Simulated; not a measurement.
Here is the system:

Mn₃GeB:
```cif
data_BGeMn3
_chemical_formula_sum 'Mn3 Ge1 B1'
_space_group_name_H-M_alt 'P 1'
_space_group_IT_number 1
_cell_length_a 4.10552
_cell_length_b 4.10552
_cell_length_c 4.10552
_cell_angle_alpha 90.000
_cell_angle_beta 90.000
_cell_angle_gamma 90.000
loop_
_space_group_symop_operation_xyz
  'x, y, z'
loop_
_atom_site_label
_atom_site_type_symbol
_atom_site_fract_x
_atom_site_fract_y
_atom_site_fract_z
_atom_site_occupancy
Mn1 Mn 0.50000 0.50000 0.00000 1
Mn2 Mn 0.00000 0.50000 0.50000 1
Mn3 Mn 0.50000 0.00000 0.50000 1
Ge1 Ge 0.00000 0.00000 0.00000 1
B1 B 0.50000 0.50000 0.50000 1
```
The run is spin-polarised.

This is the r²SCAN-relaxed structure.

Task: All from the unnamed program at the r²SCAN level (PAW), unless another level is named. Predict the magnetic order.

Result: ferromagnetic.

Task: Next, the Bader charges?

Result: Mn +0.70, Ge -0.79, B -1.32 e.

Space group Pm-3m (anti-perovskite). The start of the workflow was typed in or built on a structure type; neither database checked (COD, Materials Project) lists it. Whether it is the stable phase at ambient conditions was not checked. Symmetry was held in the r²SCAN relaxation; its stability against distortions is not shown here. Spin order of the final state: ferromagnetic, chosen from 4 collinear starts compared on coarse meshes (ties went to the first, and starts can fall back to one state), not a proven ground state. Other orbital occupations within this spin state were not tried.

Potentials: the earlier of the program's two PAW sets. The files were generated under PBE; for other functionals the program regenerates the frozen cores, and for LDA and PBEsol the local potential too.
